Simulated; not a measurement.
According to PBEsol (plane waves, PAW), ScAu in the CsCl type structure (Pm-3m) relaxes to a = 3.357 Å. Against the elements it lies at -0.83 eV/atom, with no fitted shifts.

Electronic character: metallic (no gap). Gap from PBEsol with spin–orbit coupling: none (metallic).

The bulk modulus is 117 GPa. The relaxed-ion elastic constants in GPa are C11 = 150, C12 = 99.7, C44 = 54.5. The elastic constants imply a Debye temperature near 244 K. The highest mode at Γ lies at 18.7 meV.

The workflow started from a Materials Project entry (that database holds measured and hypothetical structures alike); the Crystallography Open Database files this formula in space group No. 221, but the cells were not matched. Its standing as an ambient phase is unchecked. Symmetry was held in the PBEsol relaxation; of distortions, only those at the zone centre were tested. No spin polarisation was allowed. As this level gives no gap, shear constants depend on the k-mesh and smearing (Fermi–Dirac, 0.1 eV here). The references are the lowest solids computed at this level, not always the standard phases. Scalar-relativistic: spin–orbit coupling is off unless named, which matters more the heavier the elements.

Potentials: the later of the program's two PAW sets.
